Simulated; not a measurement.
Mg₂Ga₅:
```xyz
14
Lattice="-4.3534 4.3534 3.5790 4.3534 -4.3534 3.5790 4.3534 4.3534 -3.5790" Properties=species:S:1:pos:R:3 pbc="T T T"
Mg     1.7446     1.7446     3.5790
Mg     2.6088     2.6088     0.0000
Mg    -1.7446     1.7446     3.5790
Mg     1.7446    -1.7446     3.5790
Ga     0.0000     6.1157     1.3067
Ga     4.3534    -1.7624     2.2723
Ga     2.5910     0.0000     1.3067
Ga     1.7624     4.3534     2.2723
Ga     0.0000     2.5910     1.3067
Ga     4.3534     1.7624     2.2723
Ga     6.1157     0.0000     1.3067
Ga    -1.7624     4.3534     2.2723
Ga     0.0000     0.0000     5.0820
Ga     0.0000     0.0000     2.0760
```

Relaxed with PBE. Special points in fractions of this cell's reciprocal vectors: Γ (0.000, 0.000, 0.000); X (0.000, 0.000, 0.500); M (-0.500, 0.500, 0.500); Z (0.419, 0.419, -0.419); Z0 (-0.419, 0.581, 0.419); P (0.250, 0.250, 0.250); N (0.000, 0.500, 0.000).

List the band energies nearest the Fermi level at these points for DFT-PBE with PAW potentials.

In eV from the Fermi level; about four levels below and three above (degenerate sets whole), none deeper than 8.9 eV; points with the same levels are listed once.

| k | below | above |
|---|---|---|
| Γ | -2.18 -2.18 -2.07 -0.04 | 0.91 0.99 1.06 |
| X | -1.77 -1.51 -1.15 -0.80 | 0.26 0.39 0.48 |
| M | -0.37 -0.37 -0.33 -0.10 | 0.77 1.04 1.04 |
| Z | -0.35 -0.35 -0.20 -0.04 -0.04 | 0.93 1.14 1.14 |
| P | -1.97 -1.91 -0.80 -0.80 | 0.11 0.60 0.84 |
| N | -1.15 -0.80 -0.65 -0.48 | 0.01 0.32 1.52 |

Space group I4/mmm. The workflow started from a Materials Project entry (that database holds measured and hypothetical structures alike); the Crystallography Open Database copy checked does not list it. Its standing as an ambient phase is unchecked. The PBE relaxation kept the symmetry of its start; its stability against distortions is not shown here. Scalar-relativistic: spin–orbit coupling is off unless named, which matters more the heavier the elements.

Potentials: the later of the program's two PAW sets.
